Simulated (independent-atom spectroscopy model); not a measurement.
DyGa₃B₄O₁₂: electron-excited X-ray lines

Material: DyGa₃B₄O₁₂, density 5.083 g/cm³ (from a DFT-relaxed cell). Calculated thin-foil intensities (RBEB ionisation, xraylib yields and rates) for an ideal detector. Only a fixed set of main lines is modelled (Kα, Kβ; from Sc Lℓ, Lη, Lα, Lβ1-4,6,15, Lγ1-3; from Gd Mα and Mβ, which are rough), and Siegbahn partners within 80 eV are merged at their weighted mean. Lines under 0.5 % are left out.

Conditions: 100 keV beam, spectrum up to 40 keV.

| energy (keV) | assignment | relative intensity |
| --- | --- | --- |
| 0.183 | B Kα1,2 | 19.8 |
| 0.525 | O Kα1,2 | 100.0 |
| 0.957 | Ga Lℓ | 2.4 |
| 0.984 | Ga Lη | 0.98 |
| 1.098 | Ga Lα1,2 | 45.8 |
| 1.125 | Ga Lβ1 | 20.8 |
| 1.193 | Ga Lβ3,4 | 2.6 |
| 1.291 | Dy Mα1,2 | 10.5 |
| 1.328 | Dy Mβ | 4.0 |
| 5.743 | Dy Lℓ | 0.57 |
| 6.491 | Dy Lα1,2 | 13.6 |
| 7.204 | Dy Lβ4 | 1.1 |
| 7.248 | Dy Lβ1 | 5.9 |
| 7.370 | Dy Lβ3 | 1.6 |
| 7.636 | Dy Lβ2,15 | 2.3 |
| 8.426 | Dy Lγ1 | 1.0 |
| 8.737 | Dy Lγ2,3 | 0.66 |
| 9.243 | Ga Kα1,2 | 36.1 |
| 10.263 | Ga Kβ1,3 | 5.1 |

Q: How do the shares of the listed intensity compare with the atomic fractions?

A: Ga: 41.4 % of the intensity, 15.0 % of the atoms; O: 36.4 % of the intensity, 60.0 % of the atoms; Dy: 15.0 % of the intensity, 5.0 % of the atoms; B: 7.2 % of the intensity, 20.0 % of the atoms. Ionisation cross sections and fluorescence yields differ from line to line.
